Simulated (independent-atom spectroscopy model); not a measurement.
X-ray reflectivity of Co / SiO₂

Simulated: specular X-ray reflectivity by Parratt recursion with Névot-Croce roughness and Henke factors; no beam divergence or background; θ is the grazing angle of incidence, not 2θ. Photon energy 8047.8 eV; layers from the top.

| layer | density (g/cm³) | thickness (nm) | roughness of its top (nm) |
| --- | --- | --- | --- |
| Co | 7.95 | 7.28 | 0.68 |
| SiO₂ | 2.2 | substrate | 0.37 |

(θ (°), log₁₀ R): (0.100, -0.04), (0.150, -0.06), (0.200, -0.09), (0.250, -0.19), (0.300, -0.30), (0.350, -0.43), (0.400, -0.60), (0.450, -0.81), (0.500, -1.07), (0.550, -1.40), (0.600, -1.82), (0.650, -2.39), (0.700, -3.20), (0.750, -3.19), (0.800, -2.78), (0.850, -2.60), (0.900, -2.55), (0.950, -2.59), (1.000, -2.69), (1.050, -2.86), (1.100, -3.10), (1.150, -3.44), (1.200, -3.95), (1.250, -4.99), (1.300, -5.04), (1.350, -4.24), (1.400, -3.95), (1.450, -3.83), (1.500, -3.80), (1.550, -3.84), (1.600, -3.94), (1.650, -4.11), (1.700, -4.34), (1.750, -4.64), (1.800, -5.03), (1.850, -5.36), (1.900, -5.28), (1.950, -5.06), (2.000, -4.92), (2.050, -4.85), (2.100, -4.84), (2.150, -4.89), (2.200, -4.99), (2.250, -5.12), (2.300, -5.29), (2.350, -5.48), (2.400, -5.65), (2.450, -5.75), (2.500, -5.78), (2.550, -5.76), (2.600, -5.74), (2.650, -5.74), (2.700, -5.77), (2.750, -5.82), (2.800, -5.90), (2.850, -6.00), (2.900, -6.11), (2.950, -6.21), (3.000, -6.31), (3.050, -6.38)

The reflectivity stays below one half from 0.35° on. Away from its ends the grid shows 4 minima deeper than 0.02 in log₁₀ R, and log₁₀ R is -6.4 at 3.05°.
